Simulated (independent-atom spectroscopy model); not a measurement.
## Ion backscattering of MgMnCrS₄

Material: MgMnCrS₄, density 3.192 g/cm³ (from a DFT-relaxed cell). Simulated ion backscattering from a thin film (Rutherford cross sections with L'Ecuyer screening, mean atomic weights, no energy loss or resonances); ideal resolution, and atoms about as light as the ion give no peak.

Conditions: 2 MeV ⁴He ions, scattering angle 170°.

```tsv
energy (keV)	assignment	relative intensity	kinematic factor	cross section (b/sr)
1034	Mg	13.7	0.5170	0.179
1215	S	100.0	0.6076	0.326
1472	Cr	57.3	0.7362	0.746
1497	Mn	62.2	0.7485	0.811
```

Question: How do the shares of the listed intensity compare with the atomic fractions?

Answer: S: 42.9 % of the intensity, 57.1 % of the atoms; Mn: 26.7 % of the intensity, 14.3 % of the atoms; Cr: 24.6 % of the intensity, 14.3 % of the atoms; Mg: 5.9 % of the intensity, 14.3 % of the atoms. The Rutherford cross section grows roughly as Z².
